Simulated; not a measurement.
Ge2H:
```
CELL_PARAMETERS angstrom
      4.06645     0.00000     0.00000
     -2.03323     3.52165     0.00000
      0.00000     0.00000    41.00000
ATOMIC_POSITIONS crystal
  Ge 0.66667 0.33333 0.45067
  Ge 0.00000 0.00000 0.46987
  Ge 0.00000 0.00000 0.53013
  Ge 0.33333 0.66667 0.54933
  H  0.66667 0.33333 0.41268
  H  0.33333 0.66667 0.58732
```
Free-standing layer in the xy plane with vacuum along z and no interaction between images.

Relaxed with PBE. Independent particles, no excitons; A = (ω/c) L ε₂ for a thin sheet at normal incidence, with L the cell height, 0.1 eV broadening. This is the weak-absorption limit: it neglects the field reradiated by the sheet, so it overestimates the true absorbance at strong peaks.

**Question.** Tabulate the absorbance from PBE in a plane-wave PAW code.

**Answer.** 

| E (eV) | A xx (%) |
|---|---|
| 0.2 | 0.0 |
| 0.4 | 0.0 |
| 0.6 | 0.0 |
| 0.8 | 1.5 |
| 1.0 | 3.0 |
| 1.2 | 3.1 |
| 1.4 | 5.5 |
| 1.6 | 5.6 |
| 1.8 | 5.7 |
| 2.0 | 6.1 |
| 2.2 | 7.1 |
| 2.4 | 9.9 |
| 2.6 | 16.4 |
| 2.8 | 26.4 |
| 3.0 | 27.1 |
| 3.2 | 18.0 |
| 3.4 | 27.8 |
| 3.6 | 38.1 |
| 3.8 | 29.8 |
| 4.0 | 20.0 |
| 4.2 | 16.2 |
| 4.4 | 13.7 |
| 4.6 | 14.8 |
| 4.8 | 17.9 |
| 5.0 | 17.8 |
| 5.2 | 16.6 |
| 5.4 | 17.7 |
| 5.6 | 16.6 |
| 5.8 | 13.1 |
| 6.0 | 22.8 |
| 6.2 | 15.6 |
| 6.4 | 10.9 |
| 6.6 | 8.8 |
| 6.8 | 8.1 |
| 7.0 | 8.1 |
| 7.2 | 7.9 |
| 7.4 | 6.4 |
| 7.6 | 5.1 |
| 7.8 | 4.7 |
| 8.0 | 4.5 |

Space group P-3m1 (diamond (111) sheet of 2 bilayers). The layer was typed in or built on a layer type; whether it exists free-standing was not checked. The PBE relaxation kept the symmetry of its start; its stability against distortions is not shown here.

Potentials: the later of the program's two PAW sets.
